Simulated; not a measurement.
AlBO₃ in space group R-3c (No. 167; Al on 6b, B on 6a, O on 18e) at seven volumes, DFT-r²SCAN with PAW potentials, shape and atoms relaxed at each. One row is withheld.

```json
[
 {"V (Å³/atom)": "7.201", "P (GPa)": "25.35", "gap on the k-mesh (eV)": "6.96"},
 {"V (Å³/atom)": "7.438", "P (GPa)": "?", "gap on the k-mesh (eV)": "?"},
 {"V (Å³/atom)": "7.676", "P (GPa)": "7.19", "gap on the k-mesh (eV)": "6.91"},
 {"V (Å³/atom)": "7.913", "P (GPa)": "0.02", "gap on the k-mesh (eV)": "6.86"},
 {"V (Å³/atom)": "8.150", "P (GPa)": "-6.11", "gap on the k-mesh (eV)": "6.78"},
 {"V (Å³/atom)": "8.388", "P (GPa)": "-11.35", "gap on the k-mesh (eV)": "6.64"},
 {"V (Å³/atom)": "8.625", "P (GPa)": "-15.82", "gap on the k-mesh (eV)": "6.32"}
]
```

Question: Fit the shown pressures and predict the withheld one.

Answer: Third-order Birch–Murnaghan: P = (3/2)B₀(x^(7/2) − x^(5/2))[1 + (3/4)(B′ − 4)(x − 1)] with x = (V₀/V)^(2/3). Least squares on the six rows gives V₀ = 7.914 Å³/atom, B₀ = 220.3 GPa, B′ = 4.19. At V = 7.438, x = 1.0422 and P = 15.56 GPa. The run itself gave 15.56 GPa.

Question: Do the same for the gap.

Answer: A parabola in y = ln(V/V₀) gives E_g = 6.88 + (-3.4)y + (-29)y² eV; at y = -0.0620 that is 6.98 eV. The run gave 6.94 eV.

The workflow started from a Materials Project entry (that database holds measured and hypothetical structures alike); the Crystallography Open Database files this formula in space group No. 167, but the cells were not matched. Whether it is the stable phase at ambient conditions was not checked. The cell was relaxed with r²SCAN under the symmetry of its start; its stability against distortions is not shown here.

Potentials: the later of the program's two PAW sets.
